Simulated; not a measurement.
An input:

Input:
```yaml
crystal:
  lattice:
    - [3.5099999276, 0.0, 0.0]
    - [-1.7549999638, 3.0397491046, 0.0]
    - [0.0, 0.0, 5.56335]
  atoms:
    - { symbol: Lu, position: [0.3333333333, 0.6666666667, 0.75] }
    - { symbol: Lu, position: [0.6666666667, 0.3333333333, 0.25] }
kpoints:
  mp_grid: { grid: [11, 11, 6] }
basis: { xc_grid: 2 }
hamiltonian:
  xc: lda
  pseudopotentials: { kind: paw }
scf:
  occupations: { method: gaussian, width: 0.1 }
relax:
  f_tol: 0.02
  max_steps: 150
  cell: {}
output: { eigenvalues: true }
```

### Question
How many symmetry operations and irreducible k-points will the run report?

### Answer
24 operations, 64 of 726 k-points.

### Question
With a cutoff of 420 eV, how many plane waves at Γ?

### Answer
1141.

It took roughly 40 core-seconds on shared server cores.

Space group P6_3/mmc (hcp (Mg type)). Symmetry was held in the LDA relaxation. Scalar-relativistic: spin–orbit coupling is off unless named, which matters more the heavier the elements.

Potentials: the later of the program's two PAW sets.

The program is a plane-wave DFT code.
